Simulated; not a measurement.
W started on a C site in 4H-SiC, 96 atoms, charge 0

Computed with DFT, PBEsol, PAW, plane waves.

Command:

```sh
dft run in.yaml --threads 2 --pin off --max-ram 20900MiB --runs-dir r --events-out ev --progress --plain --backend cuda --devices 0, --max-vram 18GiB
```

The input less its lattice and atoms:

```yaml
crystal:
  symmetry: { detect: false }
kpoints:
  mp_grid: { grid: [1, 1, 1], shift: [0.25, 0.25, 0.25] }
hamiltonian:
  xc: pbesol
scf:
  occupations: { method: fermi_dirac, width: 0.01 }
relax:
  f_tol: 0.03
  max_steps: 80
  escape_saddle: false
  adjacent_minimum: "off"
output:
  forces: true
  eigenvalues: true
  populations: true
```

Start:

```
Si C W
1.0
     9.23420    0.00000    0.00000
     0.00000   10.66274    0.00000
     0.00000    0.00000   10.07595
Si C W
48 47 1
Direct
  0.99976 0.00063 0.50054
  0.33406 0.00253 0.50171
  0.16986 0.24717 0.49600
  0.00072 0.50271 0.49744
  0.66625 0.00111 0.49930
  0.50170 0.25418 0.50101
  0.33438 0.50012 0.49905
  0.16860 0.75102 0.50102
  0.83283 0.24467 0.50136
  0.66740 0.49940 0.49996
  0.50030 0.74638 0.49790
  0.82965 0.75155 0.49859
  0.99924 0.16915 0.24848
  0.33409 0.16628 0.25319
  0.16914 0.41331 0.24862
  0.99850 0.66422 0.24729
  0.66793 0.16513 0.25138
  0.50125 0.41625 0.25090
  0.33012 0.67010 0.25294
  0.16684 0.91642 0.24813
  0.83437 0.41580 0.25126
  0.66755 0.66730 0.24927
  0.49993 0.91474 0.25006
  0.83223 0.91673 0.25109
  0.16896 0.08025 0.74764
  0.99891 0.33087 0.74715
  0.50121 0.08552 0.74862
  0.33684 0.33637 0.74847
  0.16503 0.58058 0.75096
  0.00065 0.83357 0.75013
  0.83357 0.08162 0.75133
  0.66885 0.33322 0.75093
  0.49994 0.58345 0.74564
  0.33512 0.83498 0.74861
  0.83374 0.58436 0.74644
  0.66636 0.83381 0.75057
  0.99642 0.00022 0.00238
  0.32733 0.00084 0.99916
  0.16840 0.24762 0.99885
  0.00051 0.49910 0.00184
  0.66897 0.00269 0.00110
  0.50129 0.25003 0.00436
  0.33741 0.49857 0.00006
  0.16544 0.75120 0.00168
  0.83445 0.25083 0.99923
  0.66584 0.49946 0.99919
  0.50096 0.75056 0.00341
  0.82857 0.75207 0.00170
  0.99631 0.00264 0.18546
  0.33471 0.99822 0.18793
  0.16640 0.25194 0.18790
  0.00103 0.49812 0.18849
  0.66852 0.00084 0.18717
  0.49826 0.25293 0.18426
  0.33105 0.49756 0.18719
  0.16937 0.74933 0.18887
  0.83430 0.25102 0.18603
  0.66729 0.49907 0.18641
  0.50253 0.75165 0.18806
  0.83325 0.74868 0.18225
  0.00063 0.00096 0.68410
  0.32899 0.99535 0.68461
  0.16829 0.25508 0.68396
  0.99962 0.49930 0.68772
  0.66731 0.00015 0.68720
  0.50093 0.25139 0.68744
  0.33598 0.50079 0.68617
  0.16815 0.74982 0.68727
  0.83445 0.24879 0.68407
  0.66313 0.50145 0.68791
  0.49997 0.74815 0.68475
  0.83472 0.75194 0.68684
  0.00054 0.16818 0.43790
  0.33372 0.16490 0.43834
  0.16489 0.41635 0.43799
  0.00144 0.66514 0.43894
  0.66469 0.17075 0.44220
  0.33036 0.66725 0.43798
  0.16434 0.91863 0.44018
  0.83369 0.41451 0.43706
  0.66487 0.66835 0.43545
  0.49724 0.91560 0.43487
  0.83181 0.91564 0.43698
  0.16253 0.08197 0.93666
  0.00305 0.33584 0.93592
  0.49987 0.08430 0.93790
  0.33376 0.33411 0.93715
  0.16690 0.58471 0.93519
  0.99956 0.82925 0.93624
  0.82871 0.08237 0.93955
  0.66141 0.33259 0.93503
  0.49967 0.58139 0.94150
  0.33292 0.83243 0.94157
  0.83278 0.58781 0.93549
  0.66496 0.83264 0.93603
  0.49860 0.41663 0.43961
```

Steps:

```tsv
step	energy less the first (eV)	largest force component (eV/Å)
start	0.000	17.641
1	-9.448	6.526
2	-12.951	0.834
3	-13.078	0.174
4	-13.092	0.248
5	-13.112	0.327
6	-13.150	0.450
7	-13.318	0.604
8	-13.452	1.386
9	-13.771	1.267
10	-13.992	0.890
11	-14.159	0.441
12	-14.291	0.834
13	-14.303	0.339
14	-14.334	0.131
15	-14.339	0.078
16	-14.340	0.015
```

End:

```xyz
96
Lattice="9.2342 0.0000 0.0000 0.0000 10.6627 0.0000 0.0000 0.0000 10.0759" Properties=species:S:1:pos:R:3 pbc="T T T"
Si    0.0175   10.6444    5.0333
Si    3.0975    0.0219    5.0221
Si    1.5246    2.6372    5.0271
Si    9.2216    5.3598    5.0730
Si    6.1617   10.6417    5.0283
Si    4.6620    2.7759    4.9871
Si    2.9357    5.2587    5.1137
Si    1.6048    7.9698    5.0275
Si    7.6684    2.6201    5.0334
Si    6.9981    5.7745    5.4705
Si    4.6540    8.0016    5.0435
Si    7.7933    8.0019    5.0770
Si    9.2057    1.7585    2.5165
Si    3.0380    1.7409    2.5048
Si    1.4704    4.4185    2.5034
Si    0.0041    7.0978    2.5051
Si    6.1312    1.7511    2.5130
Si    4.4454    4.2979    2.3060
Si    3.0854    7.0537    2.4788
Si    1.5321    9.7459    2.5087
Si    7.6366    4.4143    2.5119
Si    6.1478    7.1581    2.4943
Si    4.5997    9.7633    2.5095
Si    7.6913    9.7672    2.5248
Si    1.5389    0.8833    7.5456
Si    9.2297    3.5344    7.5659
Si    4.6114    0.8802    7.5193
Si    3.0586    3.5307    7.5481
Si    1.5056    6.2201    7.5833
Si    0.0207    8.9065    7.5685
Si    7.6881    0.8786    7.5483
Si    6.1294    3.5368    7.5608
Si    4.5704    6.2256    7.5516
Si    3.0789    8.8879    7.5441
Si    7.7304    6.2533    7.6324
Si    6.1624    8.8948    7.5647
Si    9.2226   10.6575   10.0733
Si    3.0635   10.6502   10.0579
Si    1.5112    2.6503   10.0689
Si    9.1959    5.3167    0.0142
Si    6.1408   10.6479   10.0664
Si    4.5857    2.6159   10.0109
Si    3.0050    5.3201   10.0138
Si    1.5274    7.9954   10.0742
Si    7.6674    2.6510   10.0730
Si    6.0777    5.3317    0.0164
Si    4.5925    7.9957   10.0614
Si    7.6873    8.0040    0.0065
C     9.2252   10.6482    1.8850
C     3.0575   10.6366    1.8724
C     1.5045    2.6442    1.8794
C     9.1735    5.3138    1.8963
C     6.1453   10.6406    1.8804
C     4.5745    2.5519    1.7935
C     2.9665    5.2994    1.7911
C     1.5433    7.9727    1.8744
C     7.6600    2.6464    1.8801
C     6.0673    5.3359    1.9663
C     4.5981    7.9933    1.8655
C     7.7029    8.0004    1.8833
C     0.0051    0.0033    6.9197
C     3.0730   10.6582    6.9062
C     1.5257    2.6490    6.9122
C     0.0148    5.2989    6.9778
C     6.1533   10.6547    6.9118
C     4.6024    2.6627    6.9118
C     3.0221    5.3235    6.9743
C     1.5490    7.9871    6.9137
C     7.6773    2.6610    6.9240
C     6.1068    5.3284    7.0305
C     4.6219    7.9949    6.9221
C     7.7193    8.0377    6.9803
C     9.2266    1.7536    4.4080
C     3.0928    1.8063    4.3937
C     1.4578    4.4078    4.4013
C     0.0876    7.1155    4.3849
C     6.1483    1.7364    4.4001
C     3.1803    7.0091    4.3676
C     1.5733    9.7529    4.4051
C     7.6205    4.3700    4.3704
C     6.2108    7.2026    4.3758
C     4.6154    9.7655    4.4038
C     7.7169    9.7679    4.4165
C     1.5250    0.8794    9.4408
C     9.2046    3.5404    9.4569
C     4.6043    0.8514    9.4071
C     3.0458    3.5319    9.4297
C     1.4744    6.2319    9.4472
C     9.2318    8.8846    9.4551
C     7.6793    0.8765    9.4435
C     6.1258    3.5499    9.4633
C     4.5569    6.2196    9.4460
C     3.0602    8.8796    9.4324
C     7.6521    6.2137    9.5159
C     6.1412    8.8726    9.4523
W     5.1586    5.2129    4.2844
```

The calculation finished and met its thresholds.

Time: 38 s of wall time on one NVIDIA H100 with 2 processor threads, on a host shared with other runs; peak host memory 1.3 GiB.

**Question.** How much energy did the relaxation gain, and which atom moved most?

**Answer.** 14.34 eV in 16 steps, from a start with small random displacements; atom 10 (Si) moved 1.04 Å, the median atom 0.05 Å (drift of the whole cell removed).

The one k point has no symmetry partners, which can distort the end along one axis.
